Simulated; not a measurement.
## What moves the field gradients of YZrF₇?

Cell of run 1: a computed structure from the Materials Project (it need not be an observed phase), taken as it stands.

```cif
data_YZrF7
_symmetry_space_group_name_H-M 'P2_1'
_symmetry_Int_Tables_number 4
_cell_length_a 6.0299
_cell_length_b 5.7004
_cell_length_c 8.1985
_cell_angle_alpha 90.000
_cell_angle_beta 102.604
_cell_angle_gamma 90.000
loop_
_atom_site_label
_atom_site_type_symbol
_atom_site_symmetry_multiplicity
_atom_site_Wyckoff_symbol
_atom_site_fract_x
_atom_site_fract_y
_atom_site_fract_z
Y Y 2 a 0.3452 0.8017 0.3138
Zr Zr 2 a 0.1879 0.7922 0.7746
F5 F 2 a 0.5420 0.6067 0.5231
F7 F 2 a 0.0727 0.0691 0.2302
F9 F 2 a 0.0488 0.5483 0.2409
F11 F 2 a 0.5441 0.5082 0.2113
F13 F 2 a 0.2438 0.8020 0.0247
F15 F 2 a 0.1341 0.7965 0.5233
F17 F 2 a 0.6201 0.9988 0.2166
```

One atom of each set is listed.

All runs are DFT with the program (plane waves and PAW, scalar-relativistic unless spin–orbit coupling is named, Γ-centred meshes, Fermi–Dirac smearing where given) in this cell.

Run 1: PBE, atoms as given; 420 eV, 4×4×3 k-points, smearing 0.02 eV.
Run 2: r2SCAN, atoms as given; 500 eV, 4×4×3 k-points, smearing 0.02 eV.
Run 3: PBEsol, atoms as given; 420 eV, 4×4×3 k-points, smearing 0.02 eV.

| run | F5 V_zz (η) | F7 V_zz (η) | F9 V_zz (η) | F11 V_zz (η) | F17 V_zz (η) |
| --- | --- | --- | --- | --- | --- |
| 1 | 5.69 (0.45) | 5.73 (0.14) | 5.93 (0.23) | 5.28 (0.42) | 5.58 (0.18) |
| 2 | ? | ? | ? | ? | ? |
| 3 | 5.75 (0.42) | 5.78 (0.14) | 6.00 (0.22) | 5.35 (0.40) | 5.65 (0.17) |

V_zz in 10²¹ V/m²; 5 of the 9 sets of like atoms are followed.

(1) Estimate the row of run 2.

## Answers

(1) F5: 5.27 (0.52); F7: 5.53 (0.16); F9: 5.71 (0.27); F11: 5.09 (0.46); F17: 5.36 (0.22). It lies nearest to run 1, from whose tensors on these sites it differs by 0.43 at most (largest principal value of the difference, on F5).

Without spin–orbit coupling (the program notes it for Y and Zr) the gradients can shift by some per cent, and by up to a factor of two, as the program warns.

Run times: 3 timed runs behind this (inputs of 18 atoms) took 43 to 87 s of wall time each, on one thread of Intel Xeon Platinum 8375C (Ice Lake). Launch command: `dft run input.yaml --threads 1 --pin off --max-ram 2560MiB --backend cpu --events-out ev --progress --plain --runs-dir out`. The hosts were shared with other jobs. The program was a development build.
